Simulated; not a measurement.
An input:

Input:
```yaml
crystal:
  lattice:
    - [-1.86, 1.86, 3.68]
    - [1.86, -1.86, 3.68]
    - [1.86, 1.86, -3.68]
  atoms:
    - { symbol: C, position: [0.0, 0.0, 0.0] }
    - { symbol: C, position: [0.75, 0.25, 0.5] }
    - { symbol: O, position: [0.5, 0.5, 0.0] }
    - { symbol: O, position: [0.25, 0.75, 0.5] }
    - { symbol: B, position: [0.375, 0.375, 0.5] }
    - { symbol: B, position: [0.875, 0.875, 0.5] }
    - { symbol: B, position: [0.625, 0.125, 0.0] }
    - { symbol: B, position: [0.125, 0.625, 0.0] }
kpoints:
  mp_grid: { grid: [9, 9, 9] }
basis: { xc_grid: 2 }
hamiltonian:
  xc: pbe
  pseudopotentials: { paw: { folder: ./paw }, kind: paw }
scf:
  occupations: { method: gaussian, width: 0.05 }
relax:
  f_tol: 0.02
  max_steps: 150
  cell: {}
output: { eigenvalues: true }
```

Question: How many symmetry operations and irreducible k-points will the run report?

Answer: 8 operations, 75 of 729 k-points.

Question: With a cutoff of 420 eV, how many plane waves at Γ?

Answer: 1009.

It took around 70 core-seconds (rough) on shared server cores.

Space group I-42d (chalcopyrite). The start of the workflow was typed in or built on a structure type; neither database checked (COD, Materials Project) lists it. Its standing as an ambient phase is unchecked. The cell was relaxed with PBE under the symmetry of its start; whether a distortion lowers the energy is not shown.

Potentials: the earlier of the program's two PAW sets.

The program is a plane-wave DFT code.
